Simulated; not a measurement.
According to DFT-PBEsol with PAW potentials, TaN in the rock salt structure (Fm-3m) relaxes to a = 4.376 Å. N has 6 nearest neighbours from 2.19 Å (octahedral); Ta has 6 nearest neighbours from 2.19 Å (octahedral). Its formation energy from the elements is -1.04 eV/atom, with no fitted shifts.

Electronic character: metallic (no gap). Gap from PBEsol with spin–orbit coupling: none (metallic).

The bulk modulus is 356 GPa. The relaxed-ion elastic constants in GPa are C11 = 790, C12 = 140, C44 = 67.8. The elastic constants imply a Debye temperature near 451 K.

The PBEsol relaxation kept the symmetry of its start. The run is not spin-polarised. As this level gives no gap, shear constants depend on the k-mesh and smearing (Fermi–Dirac, 0.1 eV here). The references are the lowest solids computed at this level, not always the standard phases (solids in place of the gases). Spin–orbit coupling is left out wherever it is not named.

Potentials: the later of the program's two PAW sets.
